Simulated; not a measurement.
Crystals of one structure type (diamond), relaxed and computed with LDA (plane waves, PAW).

```json
[
 {"crystal": "C", "a (Å)": "3.532", "gap (eV)": "4.17"},
 {"crystal": "Si", "a (Å)": "5.402", "gap (eV)": "0.44"},
 {"crystal": "Ge", "a (Å)": "___", "gap (eV)": "___"},
 {"crystal": "Sn", "a (Å)": "6.474", "gap (eV)": "none"}
]
```

Problem. Fill in the missing entries.

Solution. 
- Ge, a (Å): 5.622
- Ge, gap (eV): none

Not the usual ambient phase: Sn, diamond. All cells were relaxed under the symmetry of their starts (and spin orders); stability against distortions was not tested throughout. Spin–orbit coupling is left out wherever it is not named.

Potentials: the later of the program's two PAW sets.
